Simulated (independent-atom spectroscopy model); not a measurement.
Calculated for a thin film: kinematic factor at the mean atomic weight, Rutherford cross section in the laboratory frame with L'Ecuyer screening, area = atoms × cross section. Energy loss, isotope splitting and nuclear resonances are left out, resolution is ideal, and atoms about as light as the ion give no peak. Conditions: 1 MeV ⁴He ions, scattering angle 165°.

Problem. Which composition gives this spectrum?

```tsv
energy (keV)	relative intensity
569	5.7
754	100.0
905	60.0
```

In this model the signal per atom, relative to the largest, is 0.0471 for the peak at 569, 0.167 for the peak at 754, 1.00 for the peak at 905.

A. Gd₂Fe₅Si₈
B. GdFe₁₀Si₂
C. GdFe₂Si₂
D. Gd₂Fe₁₀Si₃

Solution. B. Assignments: 569 Si, 754 Fe, 905 Gd. Intensity over signal per atom gives Si 5.7/0.0471 ≈ 120, Fe 100.0/0.167 ≈ 600, Gd 60.0/1.00 ≈ 60, in the ratio 2 : 10 : 1.
